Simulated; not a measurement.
SiGe: one structure

```
SiGe
1.0
    3.96546     0.00000     0.00000
    0.00000     3.96227     0.00000
    0.00000     0.00000    11.20488
Si Ge
4 4
Direct
  0.25000   0.00000   0.32073
  0.25000   0.50000   0.44007
  0.75000   0.50000   0.55993
  0.75000   0.00000   0.67927
  0.25000   0.00000   0.80397
  0.25000   0.50000   0.93489
  0.75000   0.50000   0.06511
  0.75000   0.00000   0.19603
```

Q: Give the reciprocal lattice vectors (with 2π) and the volume of the Brillouin zone.

A: rows in 1/Å:
```
1.5845  0.0000  0.0000
0.0000  1.5858  0.0000
0.0000  0.0000  0.5608
```

Zone volume 1.409 Å⁻³.

Q: How many irreducible k-points remain of a Γ-centred 8×8×3 mesh, with time reversal?

A: 50 of 192.

Cell and atoms are relaxed ones (PBE, not spin-polarised, no dispersion term). These elements were put into this structure type; it need not be a real phase. By spglib and pymatgen, symprec 0.01 Å.
